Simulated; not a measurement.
## Thermal properties of BeZn$_{2}$Te$_{3}$ from its phonons

Method: DFT PBE, scalar-relativistic, plane waves, PAW. Cutoff 420 eV, 6×6×4 k-points (Γ-centred), fixed occupations. No spin polarisation. Phonons by linear response, acoustic sum rule imposed.

The cell, relaxed at this level:
```cif
data_structure
_symmetry_space_group_name_H-M 'P3m1'
_symmetry_Int_Tables_number 156
_cell_length_a 4.2506
_cell_length_b 4.2506
_cell_length_c 10.4346
_cell_angle_alpha 90.000
_cell_angle_beta 90.000
_cell_angle_gamma 120.000
_cell_volume 163.27
loop_
_atom_site_label
_atom_site_type_symbol
_atom_site_symmetry_multiplicity
_atom_site_Wyckoff_symbol
_atom_site_fract_x
_atom_site_fract_y
_atom_site_fract_z
_atom_site_occupancy
Be1 Be 1 b 0.33333 0.66667 0.66720 1
Zn1 Zn 1 a 0.00000 0.00000 0.99410 1
Zn2 Zn 1 c 0.66667 0.33333 0.34131 1
Te1 Te 1 b 0.33333 0.66667 0.90174 1
Te2 Te 1 c 0.66667 0.33333 0.59698 1
Te3 Te 1 a 0.00000 0.00000 0.24866 1
```

The cell was found from a structure generator's guess, not taken from experiment. Spin–orbit coupling is left out, which matters for heavy elements. The q mesh is coarse, so values between its points are rough.

Force constants from linear response on a 2×2×1 q mesh, interpolated to a fine mesh.

Phonon density of states, in bins of 10 cm⁻¹:
| bin centre (cm⁻¹) | share of modes (%) |
| --- | --- |
| -5 | 0.0 |
| 5 | 0.0 |
| 15 | 0.3 |
| 25 | 1.0 |
| 35 | 2.4 |
| 45 | 6.9 |
| 55 | 6.8 |
| 65 | 5.7 |
| 75 | 3.4 |
| 85 | 6.0 |
| 95 | 2.8 |
| 105 | 2.2 |
| 115 | 3.5 |
| 125 | 5.3 |
| 135 | 3.7 |
| 145 | 0.0 |
| 155 | 0.0 |
| 165 | 1.1 |
| 175 | 16.0 |
| 185 | 14.2 |
| 195 | 2.0 |
| 205 | 0.0 |
| 215 | 0.0 |
| 225 | 0.0 |
| 235 | 0.0 |
| 245 | 0.0 |
| 255 | 0.0 |
| 265 | 0.0 |
| 275 | 0.0 |
| 285 | 0.0 |
| 295 | 0.0 |
| 305 | 0.0 |
| 315 | 0.3 |
| 325 | 1.7 |
| 335 | 2.1 |
| 345 | 1.0 |
| 355 | 0.5 |
| 365 | 0.4 |
| 375 | 2.5 |
| 385 | 2.7 |
| 395 | 0.0 |
| 405 | 0.0 |
| 415 | 0.3 |
| 425 | 1.4 |
| 435 | 2.7 |
| 445 | 0.8 |
| 455 | 0.3 |
| 465 | 0.0 |

Task: What is the zero-point energy per atom?

Result: 30.5 meV.

Task: How large are the vibrational entropy and heat capacity at 300 K?

Result: S = 4.52 k_B and C_V = 2.80 k_B per atom, 93 % of the Dulong–Petit value.

Task: Tabulate them against temperature.

Result:
```tsv
T (K)	F_vib (meV/atom)	S (k_B/atom)	C_V (k_B/atom)
100	23.8	1.82	1.98
200	0.7	3.43	2.60
300	-33.8	4.52	2.80
400	-76.5	5.34	2.88
500	-125.4	5.99	2.92
600	-179.3	6.52	2.94
700	-237.6	6.98	2.96
800	-299.5	7.37	2.97
900	-364.5	7.72	2.97
1000	-432.5	8.04	2.98
```

Cost: the PBE phonon run behind this took 19 min of wall time on one thread of Intel Xeon 6975P-C (Granite Rapids), with a peak memory of 2 GiB. The command was `dft run input.yaml --threads 1 --pin off --max-ram 2560MiB --backend cpu --events-out ev --progress --plain --runs-dir out`. The host was shared, and the program was a development build.
